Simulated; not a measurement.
## Lu: stiffness from a series of strains

```xyz
2
Lattice="3.5099 0.0000 0.0000 -1.7549 3.0397 0.0000 0.0000 0.0000 5.5666" Properties=species:S:1:pos:R:3 pbc="T T T"
Lu    0.0000    2.0264    1.3917
Lu    1.7549    1.0132    4.1749
```

Atoms are numbered in the order listed.

The cell comes from COD entry 1538083, which wasn't checked; take it as a given geometry.

Spin–orbit coupling is left out, though it moves levels of the heavy atoms by tenths of an eV or more.

The calculation used an electronic-structure code, DFT, PBEsol, all-electron LAPW, scalar-relativistic.

Numerical set-up: a Γ-centred 13×13×8 k mesh, Fermi–Dirac smearing of 0.03 eV, basis error target 0.5 meV/atom, no spin polarisation.

The strain is applied along the Cartesian axes of the cell as listed (γ is the engineering shear, twice εxy = εyz = εzx). Fractional coordinates are held (clamped ions).

σ is the change of stress from the unstrained cell, whose pressure is -3.38 GPa (positive in compression); in σ tension is positive, so slopes are stress–strain coefficients at that pressure. In a metal the k mesh adds noise.

Only quantities that a quadratic follows smoothly over the whole series are listed; rougher ones are left out.

| γ | σxy (GPa) | σyz (GPa) |
| --- | --- | --- |
| -0.0200 | -0.63 | -0.57 |
| -0.0100 | -0.31 | -0.28 |
| 0.0000 | 0.00 | 0.00 |
| 0.0200 | 0.61 | 0.55 |

Question: Fit the series and read off the stiffness at zero strain.

Answer: Least-squares fits y = p0 + p1 x + p2 x² to the rows give σxy (GPa): p1 = 31, p2 = -27; σyz (GPa): p1 = 28, p2 = -27.

Question: One run, at γ = 0.0100, is withheld. Predict its row.

Answer: The fits give 0.31, 0.28; the run gave 0.31, 0.28.

Time and hardware: 5 timed runs behind this (inputs of 2 atoms) took 63 s to 5 min of wall time each (median 4.8 min), on one thread of Arm Neoverse V1 or Intel Xeon Platinum 8375C (Ice Lake). Launch command: `dft run input.yaml --threads 1 --pin off --max-ram 3072MiB --backend cpu --events-out ev --progress --plain --runs-dir out`. The hosts were shared, and the program was a development build.
